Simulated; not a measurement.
Values for one crystal, relaxed and computed with DFT-r²SCAN with PAW potentials; other levels are named.

Volume per atom: 11.76 Å³
Electronic character: metallic (no gap)
Density of states at the Fermi level: 0.84 states/eV per atom (mean over ±0.08 eV)
Formation energy from the elements (no fitted shifts): -0.44 eV/atom

Q: Pick the material that matches.
A. Fe11Si5, Pm-3m (Pearson symbol cP16)
B. TiSi, CsCl type
C. Nb2SnC, P6_3/mmc (Nb on 4f, Sn on 2d, C on 2a)
D. Nb6Co16Si7, Fm-3m (Pearson symbol cF116)

A: D, Nb6Co16Si7, Fm-3m (Pearson symbol cF116)

The workflow started from a Materials Project entry (that database holds measured and hypothetical structures alike); the Crystallography Open Database copy checked does not list it. Its standing as an ambient phase is unchecked. Symmetry was held in the r²SCAN relaxation; whether a distortion lowers the energy is not shown. No spin polarisation was allowed. The references are the lowest solids computed at this level, not always the standard phases. Scalar-relativistic: spin–orbit coupling is off unless named, which matters more the heavier the elements.

Potentials: the later of the program's two PAW sets.
